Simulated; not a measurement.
A 5-atom cell of RbO3I (R3m) from a materials database, relaxed with r2SCAN, was run in a PAW code under altered settings. All numbers are computed, without spin polarisation but where a row says otherwise.

```
Rb I O
1.0
     3.20192    1.84863    2.63603
    -3.20192    1.84863    2.63603
     0.00000   -3.69726    2.63603
Rb I O
1 1 3
Direct
  0.51328 0.51328 0.51328
  0.00089 0.00089 0.00089
  0.03696 0.60361 0.03696
  0.03696 0.03696 0.60361
  0.60361 0.03696 0.03696
```

The base run's other keys:
```yaml
kpoints:
  mp_grid: { grid: [4, 4, 4] }
hamiltonian:
  xc: r2scan
scf:
  occupations: { method: fixed }
  n_extra_bands: 5
```

It takes 7 iterations with 2385 plane waves at 500 eV and 13 k points, and leaves a mean stress of +0.03 GPa. The gap over this mesh is 3.234 eV. It ran on 4 threads of Intel(R) Xeon(R) Processor @ 2.50GHz (Skylake/Cascade Lake), on a shared host.

Outcomes, with energy and stress as changes against the base:
```tsv
setting	outcome	ΔF (meV/atom)	Δ mean stress (GPa)	gap on the mesh (eV)	iterations	wall time
hamiltonian.xc: pbesol (cutoff then 420 eV)	converged	–	+0.48	2.829	6	6 s
accuracy: low	converged	0.0	0.00	3.234	7	13 s
scf.occupations: tetrahedron	converged, warned	0.0	–	3.234	7	14 s
basis.ecutwfc: 900	converged	-3.6	-0.01	3.234	7	22 s
scf.occupations: gaussian 0.2	converged	0.0	0.00	3.234	7	13 s
scf.occupations: cold 0.001	converged	0.0	0.00	3.234	7	12 s
scf.n_extra_bands: 0	converged	0.0	0.00	3.234	7	11 s
scf.occupations: gaussian 0.5	converged	0.0	0.00	3.234	7	14 s
scf.occupations: methfessel_paxton 0.05	converged	0.0	0.00	3.234	7	12 s
scf.n_extra_bands: 24	converged	0.0	0.00	3.234	7	16 s
basis.ecutwfc: 750	converged	-3.2	-0.01	3.234	7	22 s
basis.ecutwfc: 40	converged, warned	+335886	-1006.10	none	10	3.9 s
hamiltonian.xc: scan	refused	–	–	–	–	0.13 s
```
A dash marks a value that wasn't obtained or can't be compared. Stress is positive in compression. The base took 12 s.

- hamiltonian.xc: pbesol. The cutoff follows the functional, from 500 to 420 eV. The mean stress moves by +0.48 GPa and the gap on the mesh by -0.405 eV (to 2.829). It's another functional on the same cell, so totals aren't comparable.
- scf.occupations: tetrahedron. Warned: band table not solved further, tetrahedron derivatives may miss energy slope.
- basis.ecutwfc: 900. 5731 plane waves in place of 2385. The free energy moves by -3.6 meV an atom, the mean stress by -0.01 GPa and the gap on the mesh by 0.000 eV (to 3.234). The base cutoff was converged to that degree.
- basis.ecutwfc: 750. 4385 plane waves in place of 2385. The free energy moves by -3.2 meV an atom, the mean stress by -0.01 GPa and the gap on the mesh by 0.000 eV (to 3.234). The base cutoff was converged to that degree.
- basis.ecutwfc: 40. 57 plane waves in place of 2385. The free energy moves by +335886 meV an atom, the mean stress by -1006.10 GPa and the gap on the mesh by -7.324 eV (no gap is left). The basis is too small: these are errors of the cutoff. Warned: band overlap at count, cutoff below recommended, metallic iterate, net force over tolerance, unresolved pair at count.
- hamiltonian.xc: scan. The program doesn't start. Error: YAML parse error: line 15 column 7: hamiltonian.xc: unknown variant `scan`, expected one of […]

Within 1 meV an atom, 0.1 GPa and 0.005 eV of the base stay: accuracy: low; scf.occupations: tetrahedron; scf.occupations: gaussian 0.2; scf.occupations: cold 0.001; scf.n_extra_bands: 0; scf.occupations: gaussian 0.5; scf.occupations: methfessel_paxton 0.05; scf.n_extra_bands: 24.

No spin-orbit coupling is included; it can move band edges with weight on the heavy atoms by tenths of an eV.
